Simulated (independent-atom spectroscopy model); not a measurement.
MnRh₂O₄: X-ray fluorescence

Material: MnRh₂O₄, density 6.741 g/cm³ (from a DFT-relaxed cell). Simulated primary fluorescence of a thick homogeneous sample (Sherman equation, xraylib cascade cross sections); no secondary enhancement or detector response. Only a fixed set of main lines is modelled (Kα, Kβ; from Sc Lℓ, Lη, Lα, Lβ1-4,6,15, Lγ1-3; from Gd Mα and Mβ, which are rough), and Siegbahn partners within 80 eV are merged at their weighted mean. Lines under 1 keV or 0.3 % are left out.

Conditions: 40 keV photons, incidence 45°, take-off 45° from the surface.

```
energy (keV)  assignment  relative intensity  depth (μm)
       2.696    Rh Lα1,2                0.32         1.9
      20.074      Rh Kα2                52.2          43
      20.216      Rh Kα1               100.0          43
      22.715    Rh Kβ1,3                31.7          51
      23.172      Rh Kβ2                 5.4          53
```

The depth is the 1/e sampling depth of each line in this geometry.

No peak is listed for Mn, O: its lines are not excited, lie outside the range or fall under the cut.
